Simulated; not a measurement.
The relaxed structure here is a generated cell of Si2Mo: the first start was made by placing the elements on the sites of a structure type, and the end was not matched to a known phase here, so it may be hypothetical. Known forms of Si2Mo include space group No. 139.

The end point of a relaxation of Si2Mo. Calculation: PBE (plane waves to 420 eV, PAW, scalar-relativistic).

```cif
data_MoSi2
_chemical_formula_sum 'Mo1 Si2'
_space_group_name_H-M_alt 'P 1'
_space_group_IT_number 1
_cell_length_a 4.36794
_cell_length_b 4.36794
_cell_length_c 2.61128
_cell_angle_alpha 90.000
_cell_angle_beta 90.000
_cell_angle_gamma 120.000
loop_
_space_group_symop_operation_xyz
  'x, y, z'
loop_
_atom_site_label
_atom_site_type_symbol
_atom_site_fract_x
_atom_site_fract_y
_atom_site_fract_z
_atom_site_occupancy
Mo1 Mo 0.00000 0.00000 0.90019 1
Si1 Si 0.33333 0.66667 0.59091 1
Si2 Si 0.66667 0.33333 0.59091 1
```

**Question.** Determine the symmetry and give the standard cell with its independent sites.

**Answer.** Space group P6mm (No. 183); a = 4.368 Å, b = 4.368 Å, c = 2.611 Å, α = 90.00°, β = 90.00°, γ = 120.00°

```json
[
 {"atom": "Mo", "site": "1a", "symmetry": "6mm", "x": "0.0000", "y": "0.0000", "z": "0.9002"},
 {"atom": "Si", "site": "2b", "symmetry": "3m.", "x": "0.3333", "y": "0.6667", "z": "0.5909"}
]
```

**Question.** Give the shortest distances between elements (the closest pairs, up to four, under 3.6 Å).

**Answer.** Si–Si 2.52 Å; Mo–Mo 2.61 Å; Mo–Si 2.65 Å.

The volume per atom comes out as 14.38 Å³ and the band gap comes out as no gap (metallic). The density of states at the Fermi level is about 0.43 states/eV/atom (0.05 eV Fermi–Dirac broadening, 12×12×18 k-mesh).

The calculation was run without spin polarisation, so magnetism was not tested.

The run could not lose the symmetry of its start: the end is stationary, and may be a saddle point rather than a minimum.

It was reached from a disturbed copy of a P6/mmm (No. 191) cell, against which it lies -0.04 eV/atom.
